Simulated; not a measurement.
In PBEsol (plane waves, PAW), NbAg in the rock salt structure (Fm-3m) relaxes to a = 5.381 Å. Ag has 6 nearest neighbours from 2.69 Å (octahedral); Nb has 6 nearest neighbours from 2.69 Å (octahedral). Its formation energy from the elements is 1.19 eV/atom, with no fitted shifts.

Electronic character: metallic (no gap). Gap from PBEsol with spin–orbit coupling: none (metallic).

An equation-of-state fit gives a bulk modulus of 135 GPa. The relaxed-ion elastic constants in GPa are C11 = 292, C12 = 56.4, C44 = -12.4. The highest mode at Γ lies at 175 cm⁻¹.

The start of the workflow was typed in or built on a structure type; neither database checked (COD, Materials Project) lists it. Whether it is the stable phase at ambient conditions was not checked. The cell was relaxed with PBEsol under the symmetry of its start. At this level the phase is mechanically unstable. The run is not spin-polarised. Its formation energy is positive at this level, so the cell may be metastable or incomplete. As this level gives no gap, shear constants depend on the k-mesh and smearing (Fermi–Dirac, 0.1 eV here). As this level gives no gap, phonon frequencies hold no LO–TO term and depend on the k-mesh and smearing (Fermi–Dirac, 0.1 eV here). The references are the lowest solids computed at this level, not always the standard phases. Spin–orbit coupling is left out wherever it is not named.

Potentials: the earlier of the program's two PAW sets. The files were generated under PBE; for other functionals the program regenerates the frozen cores, and for LDA and PBEsol the local potential too.
